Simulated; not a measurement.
**¹²³Sb NMR of the central transition in Sb2Se3**

Cell: a computed structure from the Materials Project (it need not be an observed phase).

Space group Pnma (No. 62); a = 13.0502, b = 3.9642, c = 14.3109 Å.

| site | Wyckoff | site symmetry | x | y | z |
| --- | --- | --- | --- | --- | --- |
| Sb1 | 4c | .m. | 0.8936 | 0.2500 | 0.7371 |
| Sb5 | 4c | .m. | 0.6543 | 0.2500 | 0.6148 |
| Se9 | 4c | .m. | 0.2144 | 0.2500 | 0.4322 |
| Se10 | 4c | .m. | 0.2053 | 0.2500 | 0.7079 |
| Se15 | 4c | .m. | 0.0402 | 0.2500 | 0.1472 |

One atom of each set is listed.

Computed with an electronic-structure code: DFT, r2SCAN, plane waves and PAW, scalar-relativistic, 500 eV cutoff, Γ-centred 3×7×2 k-points, Fermi–Dirac smearing 0.02 eV.

¹²³Sb has I = 7/2 and Q = -692.0 mb (Pyykkö 2018); at 35.2 T its Larmor frequency is ν₀ = 195.5 MHz (from the bare nuclear moment; shielding lowers the observed one by a per cent or two). Only the quadrupole interaction is simulated: positions count from each site's isotropic chemical shift, and shift anisotropy, dipolar and J coupling are left out.

(1) Simulate the second-order pattern (static powder, Gaussian broadening 400 kHz) of site Sb5 (3 Se at 2.62–2.71 Å; also 2 Se at 3.25 Å).

## Answers

(1) The calculation gives C_Q = 306 MHz and η = 0.14, so ν_Q = 21.9 MHz and the centre of gravity lies at -6293 ppm (-1230 kHz).

offset (kHz), height and a bar:
```
  -5047.8          1 
  -4701.8         25 #######
  -4355.7         62 ###################
  -4009.7         77 #######################
  -3663.6        100 ##############################
  -3317.5         97 #############################
  -2971.5         74 ######################
  -2625.4         63 ###################
  -2279.4         58 #################
  -1933.3         54 ################
  -1587.2         52 ###############
  -1241.2         50 ###############
   -895.1         49 ###############
   -549.1         49 ##############
   -203.0         47 ##############
    143.1         41 ############
    489.1         40 ############
    835.2         44 #############
   1181.2         49 ###############
   1527.3         60 ##################
   1873.4         87 ##########################
   2219.4         87 ##########################
   2565.5         29 ########
   2911.5          1
```

The largest force is 0.4 eV/Å, so the atoms aren't at the calculated equilibrium and relaxing them would move these values. Without spin–orbit coupling (the program notes it for Sb) the gradients can shift by some per cent, and by up to a factor of two, as the program warns. With these PAW files V_zz is typically within 2 to 3 % of all-electron values, but misses above 10 % occur on Sb.

Timing: the run behind this (20 atoms in its input) took 4.1 min of wall time on 2 threads of Arm Neoverse V2, with a peak memory of 4.2 GiB. Launch command: `dft run input.yaml --threads 2 --pin off --max-ram 5120MiB --backend cpu --events-out ev --progress --plain --runs-dir out`. The host was shared with other jobs. The program was a development build.
